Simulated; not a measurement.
Input:

Input:
```yaml
crystal:
  lattice:
    - [2.2969516688, 1.3261456643, 14.2837326839]
    - [-2.2969516688, 1.3261456643, 14.2837326839]
    - [0.0, -2.6522913285, 14.2837326839]
  atoms:
    - { symbol: Pb, position: [0.0, 0.0, 0.0] }
    - { symbol: Pb, position: [0.5, 0.5, 0.5] }
    - { symbol: I, position: [0.8769797993, 0.8769797993, 0.8769797993] }
    - { symbol: I, position: [0.1230202007, 0.1230202007, 0.1230202007] }
    - { symbol: I, position: [0.7103078549, 0.7103078549, 0.7103078549] }
    - { symbol: I, position: [0.2896921451, 0.2896921451, 0.2896921451] }
kpoints:
  mp_grid: { grid: [6, 6, 6] }
hamiltonian:
  xc: r2scan
  dispersion: d4
  pseudopotentials: { kind: paw }
scf:
  occupations: { method: fixed }
output:
  optics: { e_range: [0.0, 15.0], de: 0.05, sigma: 0.1, bands: { spectra_wanted_up_to: 12 eV } }
```

Output (shortened):

```
basis.fft_grid_basis auto: the FFT boxes are laid along the combinations [[1, 0, -1], [0, 1, -1], [0, 0, 1]] of the cell's own vectors, 4.594, 4.594 and 14.528 …
output.optics: the spectra are integrated over the Brillouin zone by k·p interpolation around the k-points, where levels, occupations, output.optics.sigma and …
Pseudopotential: Pb, paw, valence charge 14
Pseudopotential: I, paw, valence charge 17
Functional definition: r2SCAN
Crystal: 6 atoms, lattice volume = 261.057 Å³
Basis set: ecut = 500 eV, 6701 PW (Γ), FFT grids on a1−a3, a2−a3, a3, exchange–correlation on 144×144×432 points (64 copies of the dense FFT grid, shifted against one another)
Bands: 58, of which v1, the nominal top of the filled ones, is band 48 counted from 1 (47 counted from 0)
Symmetry: 12 space group operations
Space group: R-3m (ITA 166), of the structure as read, at distance tolerance 6.4e-5 Å
k-points: 32 of 216
SCF iter   1: F=—  HF=-53959.063157 eV  |F-HF|=—  |Δ(HF+E_count)|=         —  Δρ=3.57e-3  dr2=3.19e-2  dr2_τ=5.09e-3  ethr=1.77e-3  ⟨swp⟩=5.1  Hψ=6409  notcnv=0  defer=241
preconditioner: auto → Resta (q_TF=auto, 2.309 Å⁻¹)
SCF iter   2: F=—  HF=-53959.067411 eV  |F-HF|=—  |Δ(HF+E_count)|=   4.25e-3  Δρ=1.57e-3  dr2=6.47e-3  dr2_τ=1.62e-4  ethr=3.33e-5  ⟨swp⟩=2.7  Hψ=3129  notcnv=0  defer=255
SCF iter   3: F=—  HF=-53959.067099 eV  |F-HF|=—  |Δ(HF+E_count)|=   3.11e-4  Δρ=3.74e-4  dr2=3.53e-4  dr2_τ=2.97e-5  ethr=6.74e-6  ⟨swp⟩=2.4  Hψ=3350  notcnv=0  defer=256
SCF iter   4: F=—  HF=-53959.067171 eV  |F-HF|=—  |Δ(HF+E_count)|=   7.18e-5  Δρ=1.56e-4  dr2=5.50e-5  dr2_τ=1.95e-6  ethr=3.68e-7  ⟨swp⟩=2.0  Hψ=3274  notcnv=0  defer=256
SCF iter   5: F=—  HF=-53959.067204 eV  |F-HF|=—  |Δ(HF+E_count)|=   3.24e-5  Δρ=4.33e-5  dr2=5.92e-6  dr2_τ=2.27e-7  ethr=5.73e-8  ⟨swp⟩=3.0  Hψ=3272  notcnv=0  defer=228
SCF iter   6: F=—  HF=-53959.067222 eV  |F-HF|=—  |Δ(HF+E_count)|=   1.85e-5  Δρ=1.08e-5  dr2=2.98e-7  dr2_τ=1.58e-8  ethr=6.17e-9  ⟨swp⟩=3.0  Hψ=3495  notcnv=0  defer=167
SCF iter   7: F=—  HF=-53959.067222 eV  |F-HF|=—  |Δ(HF+E_count)|=   2.14e-7  Δρ=2.73e-6  dr2=2.42e-8  dr2_τ=7.83e-10  ethr=3.11e-10  ⟨swp⟩=2.0  Hψ=3269  notcnv=0  defer=167
SCF iter   8: F=—  HF=-53959.067222 eV  |F-HF|=—  |Δ(HF+E_count)|=   3.13e-8  Δρ=8.48e-7  dr2=1.86e-9  dr2_τ=6.15e-11  ethr=2.52e-11  ⟨swp⟩=2.0  Hψ=3272  notcnv=0  defer=167
SCF iter  10: F=-53959.067222 eV  HF=-53959.067222 eV  |F-HF|=1.46e-11  |Δ(HF+E_count)|=  1.31e-10  Δρ=2.82e-8  dr2=2.91e-12  dr2_τ=5.69e-14  ethr=1.00e-12  ⟨swp⟩=15.6  Hψ=10893  notcnv=0
SCF 1 converged in 10 iterations: F = -53959.067222 eV  dr2 = 2.91e-12
NSCF: frozen V_eff on 32 k-points
Optics k sum: 0 of 32 k-points
Optics k sum: 2 of 32 k-points
Optics k sum: 4 of 32 k-points
Optics k sum: 5 of 32 k-points
Optics k sum: 7 of 32 k-points
Optics k sum: 8 of 32 k-points
Optics k sum: 10 of 32 k-points
Optics k sum: 12 of 32 k-points
Optics k sum: 13 of 32 k-points
Optics k sum: 15 of 32 k-points
Optics k sum: 16 of 32 k-points
Optics k sum: 18 of 32 k-points
Optics k sum: 20 of 32 k-points
Optics k sum: 21 of 32 k-points
Optics k sum: 23 of 32 k-points
Optics k sum: 24 of 32 k-points
Optics k sum: 26 of 32 k-points
Optics k sum: 28 of 32 k-points
Optics k sum: 29 of 32 k-points
Optics k sum: 31 of 32 k-points
Optics k sum: 32 of 32 k-points
Optics k sum: 0 of 32 k-points
Optics k sum: 2 of 32 k-points
Optics k sum: 4 of 32 k-points
Optics k sum: 5 of 32 k-points
Optics k sum: 7 of 32 k-points
Optics k sum: 8 of 32 k-points
Optics k sum: 10 of 32 k-points
Optics k sum: 12 of 32 k-points
Optics k sum: 13 of 32 k-points
Optics k sum: 15 of 32 k-points
Optics k sum: 16 of 32 k-points
Optics k sum: 18 of 32 k-points
Optics k sum: 20 of 32 k-points
Optics k sum: 21 of 32 k-points
Optics k sum: 23 of 32 k-points
Optics k sum: 24 of 32 k-points
Optics k sum: 26 of 32 k-points
Optics k sum: 28 of 32 k-points
Optics k sum: 29 of 32 k-points
Optics k sum: 31 of 32 k-points
Optics k sum: 32 of 32 k-points
NSCF: frozen V_eff on 1 k-points
NSCF: frozen V_eff on 1 k-points
NSCF: frozen V_eff on 1 k-points
output.optics: what the bands over the 107 summed would add to eps1, eps2 and the energy-loss function is held between a lower and an upper bound (9 Lanczos …
SCF converged after 10 iterations
Free energy (F): -53959.067222 eV
Harris-Foulkes:  -53959.067222 eV  (|F-HF|=1.46e-11)
Internal energy: -53959.067222 eV  (E = F + TS)
E sigma→0 (E₀):  -53959.067222 eV
Fermi energy:    4.378725 eV
--- Per-component energies (eV) ---
  E_band       = -1861.637226
  E_kinetic    = 1324.603166
  E_local      = -11258.835663  (includes V_loc(G=0)·N_el)
  E_nonlocal   = 338.250888
  E_hartree    = 5456.490754
  E_xc         = -900.212518
  E_vxc        = -848.306081  (∫ρ·V_xc dr)
  E_paw        = -40214.888286  (= ΣΔE_a)
  E_vpaw       = -2384.243231  (= ΣTr[D̂ρ^β])
  E_aug_tail   = -0.000079  (compensation charges beyond the density's cutoff)
  E_vtau       = 53.912200  (kinetic-family band-sum trace: ∫τ·v_τ [+ j·A + Jᵃ·Aᵃ] dr)
  E_ewald      = -8706.028357
  E_disp       = -0.670344  (pairwise vdW)
  E_core_change = 2.223217  (= ΣΔE_core)
  E_smearing   =  0.000000  (= −TS)
  E_closure    =  0.000000  (closes the sum)
  Σ components = -53959.067222   (vs F -53959.067222, Δ=0.00e0)
  [band-id]    e_kinetic+e_local+e_nonlocal+2·e_hartree+e_vxc+e_vpaw+e_augmentation_tail+e_vtau = -1861.637292   (vs E_band -1861.637226, Δ=-6.63e-5)
--- Band table (eV; the first three rows and the last of 32) ---
  k-point 0: bands = ["-40.3429", "-40.3429", "-40.3428", "-40.3428", "-40.3410", "-40.3409", "-40.3397", "-40.3397", "-40.3396", "-40.3396", "-40.3340", "-40.3340", "-40.3340", "-40.3340", "-40.3322", "-40.3321", "-40.3308", "-40.3308", "-40.3307", …
  k-point 1: bands = ["-40.3429", "-40.3428", "-40.3428", "-40.3428", "-40.3409", "-40.3409", "-40.3396", "-40.3396", "-40.3396", "-40.3396", "-40.3340", "-40.3340", "-40.3340", "-40.3340", "-40.3321", "-40.3321", "-40.3308", "-40.3307", "-40.3307", …
  k-point 2: bands = ["-40.3429", "-40.3428", "-40.3428", "-40.3428", "-40.3409", "-40.3409", "-40.3396", "-40.3396", "-40.3395", "-40.3395", "-40.3341", "-40.3340", "-40.3340", "-40.3340", "-40.3321", "-40.3321", "-40.3307", "-40.3307", "-40.3306", …
  k-point 31: bands = ["-40.3429", "-40.3429", "-40.3428", "-40.3428", "-40.3410", "-40.3409", "-40.3397", "-40.3397", "-40.3396", "-40.3396", "-40.3340", "-40.3340", "-40.3340", "-40.3340", "-40.3322", "-40.3321", "-40.3308", "-40.3308", "-40.3307", …
```

Cost: very roughly 14 core-minutes on shared cores.

The first step of the workflow began from a Materials Project structure, measured or hypothetical; the Crystallography Open Database files this formula in space group No. 166, but the cells were not matched. It is not the phase usual at ambient conditions (space group No. 164). Symmetry was held in the r²SCAN+D4 relaxation; whether a distortion lowers the energy is not shown. Spin–orbit coupling is left out wherever it is not named.

Potentials: the later of the program's two PAW sets.

The program is a plane-wave DFT code.
